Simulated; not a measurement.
ThSi$_{2}$Pd$_{2}$: input and output

Input file of the program:

```yaml
crystal:
  lattice:
    - [0.0, 4.200091, 0.0]
    - [4.200091, 0.0, 0.0]
    - [2.100046, 2.100046, -4.842942]
  atoms:
    - { symbol: Th, position: [0.0, 0.0, 0.0] }
    - { symbol: Pd, position: [0.75, 0.25, 0.5] }
    - { symbol: Pd, position: [0.25, 0.75, 0.5] }
    - { symbol: Si, position: [0.375, 0.375, 0.25] }
    - { symbol: Si, position: [0.625, 0.625, 0.75] }
  symmetry: { tolerance: 0.0003 }
kpoints:
  mp_grid: { grid: [3, 3, 3], shift: [0, 0, 0] }
magnetization:
  spin_polarized: false
scf:
  occupations: { method: fermi_dirac }
hamiltonian:
  pseudopotentials: { kind: paw }
  xc: pbe0
basis:
  ecutwfc: 420
  fft_grid_basis: typed
output:
  forces: true
  stress: true
  eigenvalues: true
  bader: true
  populations: true
  elf: true
  write_potential: true
  volumetric_format: npy
  dos:
    e_range: [-12, 8]
    de: 0.05
    projected: { site_lists: { Pd: [Pd], Si: [Si], Th: [Th] } }
```

Output (shortened):

```
SCF iter   1: F=—  Δρ=3.48e-3  dr2=7.02e-3
SCF iter   2: F=—  Δρ=1.56e-3  dr2=8.71e-4
SCF iter   3: F=—  Δρ=6.89e-4  dr2=2.22e-4
SCF iter   4: F=—  Δρ=9.59e-5  dr2=5.03e-6
SCF iter   5: F=—  Δρ=2.72e-5  dr2=7.25e-7
SCF iter   6: F=—  Δρ=8.13e-6  dr2=4.90e-8
SCF iter   7: F=—  Δρ=2.70e-6  dr2=7.31e-9
SCF iter   8: F=-28455.5209 eV  Δρ=5.56e-7  dr2=2.73e-10
SCF iter   1: F=—  Δρ=1.33e-2  dr2=3.30e-1
SCF iter   2: F=—  Δρ=1.56e-2  dr2=3.41e-1
…
SCF iter   3: F=—  Δρ=5.15e-5  dr2=3.31e-6  defer=3
SCF iter   4: F=—  Δρ=1.22e-5  dr2=1.68e-7  defer=3
SCF iter   5: F=—  Δρ=4.17e-6  dr2=1.66e-8  defer=2
SCF iter   6: F=—  Δρ=1.28e-6  dr2=1.47e-9  defer=4
SCF iter   7: F=-28459.9473 eV  Δρ=3.55e-7  dr2=1.40e-10  defer=4
hybrid outer 2: dexx = +3.899e-6 eV, tail = 8.53e-8 eV, Δε = 7.01e-3 eV (about 2.91e-4 eV left of the loop's levels), ΔF = 3.08e-4 eV/Å (tail 1.29e-4)
SCF iter   1: F=—  Δρ=5.11e-6  dr2=1.17e-8
SCF iter   2: F=—  Δρ=3.07e-6  dr2=4.16e-9  defer=6
SCF iter   3: F=-28459.9473 eV  Δρ=1.72e-6  dr2=5.14e-10  defer=4
hybrid outer 3: dexx = +4.136e-9 eV, tail = 1.27e-9 eV, Δε = 1.77e-4 eV (about 2.94e-5 eV left of the loop's levels), ΔF = 6.00e-5 eV/Å (tail 9.55e-5)
Free energy (F): -28459.9473 eV
Frozen-core exchange: fock
Harris-Foulkes:  -28459.9473 eV  (|F-HF|=2.84e-10)
Internal energy: -28459.9350 eV  (E = F + TS)
E sigma→0 (E₀):  -28459.9411 eV
Entropy (-TS):   -0.0123 eV (-2.452 meV/atom)
Fermi energy:    16.4277 eV
--- Per-component energies (eV) ---
  E_band       = -465.7797
  E_kinetic    = 1346.4887
  E_local      = -5684.8805  (includes V_loc(G=0)·N_el)
  E_nonlocal   = 633.6110
  E_hartree    = 2395.2764
  E_xc         = -651.4057
  E_vxc        = -545.7186  (∫ρ·V_xc dr)
  E_exx        = -199.5657  (= α·E_x^exact, valence–valence)
  E_paw        = -20569.7990  (= ΣΔE_a)
  E_vpaw       = -606.7018  (= ΣTr[D̂ρ^β])
  E_aug_tail   = 0.0004  (compensation charges beyond the density's cutoff)
  E_ewald      = -5728.1660
  E_core_change = -1.4947  (= ΣΔE_core)
  E_smearing   = -0.0123  (= −TS)
--- Stress (GPa, compression-positive) ---
        4.5148       0.0000       0.0000
        0.0000       4.5148       0.0000
        0.0000       0.0000      10.9349
  P = ⅓ Tr σ = 6.6549 GPa (66.549 kbar)
```

Origin: a known structure type with other elements, at an estimated volume, so it need not be a known compound. Caveats: the exchange threshold is loose for a stress; the SCF threshold is loose for a stress; hybrid functional on a coarse k mesh; atoms or cell far from equilibrium.

The run behind this (5 atoms in its input) needed 41 s of wall time on 2 threads (processor not recorded). The program was a development build.
